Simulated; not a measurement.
SiS2 (SiS2 type, space group Ibam)

```yaml
crystal:
  lattice:
    - [-3.00985, 4.69651, 2.77260]
    - [3.00985, -4.69651, 2.77260]
    - [3.00985, 4.69651, -2.77260]
  atoms:
    - { symbol: S, position: [0.87942, 0.80545, 0.68487] }
    - { symbol: S, position: [0.37942, 0.69455, 0.07397] }
    - { symbol: S, position: [0.62058, 0.30545, 0.92603] }
    - { symbol: S, position: [0.12058, 0.19455, 0.31513] }
    - { symbol: Si, position: [0.75000, 0.75000, 0.00000] }
    - { symbol: Si, position: [0.25000, 0.25000, 0.00000] }
```

In this cell atom 4 (S, nearest neighbour Si at 2.139 Å; its periodic images, 5.5 Å or more away, move with it) is moved by s along Cartesian [111], unit vector (0.577, 0.577, 0.577); all other atoms and the cell stay fixed.

Method: PBEsol (plane waves to 420 eV, PAW, scalar-relativistic). k mesh 7×7×7 (Γ-centred), Fermi-Dirac smearing 0.05 eV. E stands for the smeared free energy. Left out: 1 of 11 points, with atoms too close for the PAW data. SiS2 was relaxed with its symmetry unable to fall. ΔE is measured from the undisplaced structure.

```tsv
s (Å)	ΔE (meV/cell)
-0.512	4479
-0.384	2049
-0.256	752
-0.128	157
0.000	0
0.128	115
0.256	401
0.384	793
0.512	1247
0.640	1734
```

Problem. What force constant k = d²E/ds² at s = 0 does the table give?

Solution. 16 eV/Å². It is the second difference of the nearest points, corrected with the next pair.

Problem. With k = 16.32 eV/Å² from the forces, is the well harmonic out to s = 0.640 Å?

Solution. ½ks² = 3341 meV/cell against the computed 1734 meV/cell, so the well is softer than harmonic there.

(A displaced cell: forces are minus the slopes of the energy, force constants its curvatures, and phonons follow from these.)
